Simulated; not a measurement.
SbSI (space group Pnma)

```yaml
crystal:
  lattice:
    - [8.88361, 0.00000, 0.00000]
    - [0.00000, 4.10999, 0.00000]
    - [0.00000, 0.00000, 10.49392]
  atoms:
    - { symbol: Sb, position: [0.60741, 0.75000, 0.37550] }
    - { symbol: Sb, position: [0.39259, 0.25000, 0.62450] }
    - { symbol: Sb, position: [0.89259, 0.25000, 0.87550] }
    - { symbol: Sb, position: [0.10741, 0.75000, 0.12450] }
    - { symbol: S, position: [0.84798, 0.75000, 0.03960] }
    - { symbol: S, position: [0.15202, 0.25000, 0.96040] }
    - { symbol: S, position: [0.65202, 0.25000, 0.53960] }
    - { symbol: S, position: [0.34798, 0.75000, 0.46040] }
    - { symbol: I, position: [0.01545, 0.75000, 0.67837] }
    - { symbol: I, position: [0.98455, 0.25000, 0.32163] }
    - { symbol: I, position: [0.48455, 0.25000, 0.17837] }
    - { symbol: I, position: [0.51545, 0.75000, 0.82163] }
```

Equation-of-state scan: isotropic scaling of the cell above, V₀ being its volume. The atoms relax within the cell's symmetry.

Level of theory: r2SCAN (plane waves to 500 eV, PAW, scalar-relativistic). k mesh 3×7×3 (Γ-centred), Fermi-Dirac smearing 0.05 eV. E stands for the smeared free energy. With the shape held, the modulus is that of even scaling; a crystal free to change shape is softer. SbSI was relaxed with its symmetry unable to fall. Spin-orbit coupling is left out, though I and Sb are heavy. ΔE is measured from the relaxed starting cell.

```
V (Å³/atom)  ΔE (meV/atom)
-----------  -------------
30.013                 6.7
30.492                 3.6
30.971                 1.5
31.450                 0.4
31.929                 0.0
32.408                 0.3
32.887                 1.3
33.366                 2.8
33.845                 4.8
```

Q: What bulk modulus at fixed cell shape B₀ follows from a third-order Birch-Murnaghan fit?

A: 15.7 GPa.

Q: What is the fitted pressure derivative B₀′?

A: 7.5.

(A scan under strain: stresses follow from slopes of the energy per volume, elastic moduli from its curvatures.)
